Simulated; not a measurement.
MoTe2:
```xyz
12
Lattice="3.4112 0.0000 0.0000 0.0000 6.3114 0.0000 0.0000 0.0000 48.0000" Properties=species:S:1:pos:R:3 pbc="T T F"
Te     0.0000     5.9734    19.0495
Te     1.7056     2.8803    18.4719
Mo     0.0000     3.5299    20.4546
Te     1.7056     5.1077    22.0191
Te     0.0000     1.8773    22.6139
Mo     1.7056     1.2396    20.6312
Te     1.7056     1.2037    25.9809
Te     0.0000     4.4341    25.3861
Mo     1.7056     5.0718    27.3688
Te     0.0000     0.3380    28.9505
Te     1.7056     3.4311    29.5281
Mo     0.0000     2.7815    27.5454
```
Free-standing layer in the xy plane with vacuum along z and no interaction between images.

Relaxed with PBE+D3(BJ). Special points in fractions of this cell's reciprocal vectors: Γ (0.000, 0.000, 0.000); X (0.500, 0.000, 0.000); S (0.500, 0.500, 0.000); Y (0.000, 0.500, 0.000).

### Question
List the band energies nearest the Fermi level at these points for PBE+D3(BJ) in a plane-wave PAW code.

### Answer
In eV from the Fermi level; about four levels below and three above (degenerate sets whole), none deeper than 8.9 eV; points with the same levels are listed once.

```csv
k,below,above
Γ,-0.59 -0.56 -0.53 -0.14,0.18 0.33 0.46
X,-1.58 -1.57 -1.55 -1.49,0.90 1.09 1.10
S,-1.16 -0.99 -0.98 -0.94,1.03 1.04 1.12
Y,-0.70 -0.62 -0.58 -0.06,0.04 1.07 1.30 1.30
```

Space group P2/m (bilayer, started shifted by a/2). The layer was typed in or built on a layer type; whether it exists free-standing was not checked. The cell was relaxed with PBE+D3(BJ) under the symmetry of its start; its stability against distortions is not shown here. No spin polarisation was allowed. Spin–orbit coupling is left out wherever it is not named.

Potentials: the later of the program's two PAW sets.
